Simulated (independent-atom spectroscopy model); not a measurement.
ScBe₁₃: X-ray fluorescence

Material: ScBe₁₃, density 2.124 g/cm³ (from a DFT-relaxed cell). Calculated with the Sherman equation for a thick sample under monochromatic light: primary fluorescence only, ideal detector. Only a fixed set of main lines is modelled (Kα, Kβ; from Sc Lℓ, Lη, Lα, Lβ1-4,6,15, Lγ1-3; from Gd Mα and Mβ, which are rough), and Siegbahn partners within 80 eV are merged at their weighted mean. Lines under 1 keV or 0.3 % are left out.

Input settings:

```yaml
task: "xrf"
elements: ["Sc", "Be"]
counts: [1, 13]
density: 2.124   # g/cm^3
photon_energy: 20.216   # keV
incidence_angle: 45   # deg
take_off_angle: 45   # deg
```

Conditions: 20.216 keV photons, incidence 45°, take-off 45° from the surface.

```csv
energy (keV),assignment,relative intensity,depth (μm)
4.089,"Sc Kα1,2",100.0,75
4.460,"Sc Kβ1,3",16.0,93
```

The depth is the 1/e sampling depth of each line in this geometry.

No peak is listed for Be: its lines are not excited, lie outside the range or fall under the cut.
